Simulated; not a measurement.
La2Cu2SeSO2: C interstitial

All numbers are calculated (PBE+U (Cu 4 eV), no spin polarisation, no spin-orbit coupling; PAW set soft_2, 420 eV, k-mesh 2×2×2 shifted by half a step), not measured.

The relaxed host crystal (Kohn–Sham gap 2.00 eV):

```
Cu La O S Se
1.0
     4.03857    0.00000    0.00000
     0.00000    4.03857    0.00000
     0.00000    0.00000    8.80103
Cu La O S Se
2 2 2 1 1
Direct
  0.00000 0.50000 0.48924
  0.50000 0.00000 0.48924
  0.50000 0.50000 0.86266
  0.00000 0.00000 0.14683
  0.00000 0.50000 0.00496
  0.50000 0.00000 0.00496
  0.50000 0.50000 0.33470
  0.00000 0.00000 0.66739
```

Supercell of 32 atoms, rows of the matrix [[0,-2,0],[-2,0,0],[0,0,-1]] times the cell vectors; C interstitial at (0.500, 0.500, 0.611) in fractions of the cell above. Atoms are relaxed at the host's cell, from a start shaken by 0.05 Å near the defect.

Nearest atoms to the added C: relaxed S 1.73 Å, Cu 2.07 Å, Cu 2.07 Å, Cu 2.07 Å, Cu 2.07 Å.


```csv
charge,gap of the cell on the mesh (eV),carriers
0,0.31,none in the bands
```

On this mesh the host's own supercell has a gap of 2.83 eV.

Formation energy of the neutral defect: 4.80 eV, taking atoms from and to the elements' standard states (no corrections for gases), so it belongs to those chemical potentials alone.

Caveats: semilocal functionals make gaps too small, which shifts levels too; small supercell, so energies and levels can be off by tenths of an eV; one random start near the defect, so other minima are possible.

Cost: 4 of the runs behind this (inputs of 8 to 33 atoms) took 13 s to 6.9 min of wall time each, on 8 threads of Intel Xeon at 2.5 GHz (Skylake/Cascade Lake). For example: PBE+U single point (32 atoms), 13 s; PBE+U cell relaxation (8 atoms), 1.7 min; PBE+U relaxation (33 atoms), 6.9 min. The times give a sense of scale, and aren't a controlled comparison. The machines were shared, and the program was a development build.
